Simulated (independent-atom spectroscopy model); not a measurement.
Simulated ion backscattering from a thin film (Rutherford cross sections with L'Ecuyer screening, mean atomic weights, no energy loss or resonances); ideal resolution, and atoms about as light as the ion give no peak. Conditions: 0.3 MeV ¹H ions, scattering angle 165°.

Q: Which composition gives this spectrum?

```
energy (keV)  relative intensity
       193.0                0.26
       294.0               100.0
```

In this model the signal per atom, relative to the largest, is 0.00265 for the peak at 193.0, 1.00 for the peak at 294.0.

A. Be₂Au
B. Be₅Au
C. BeAu₂
D. BeAu

A: D. Assignments: 193.0 Be, 294.0 Au. Intensity over signal per atom gives Be 0.26/0.00265 ≈ 100, Au 100.0/1.00 ≈ 100, in the ratio 1 : 1.
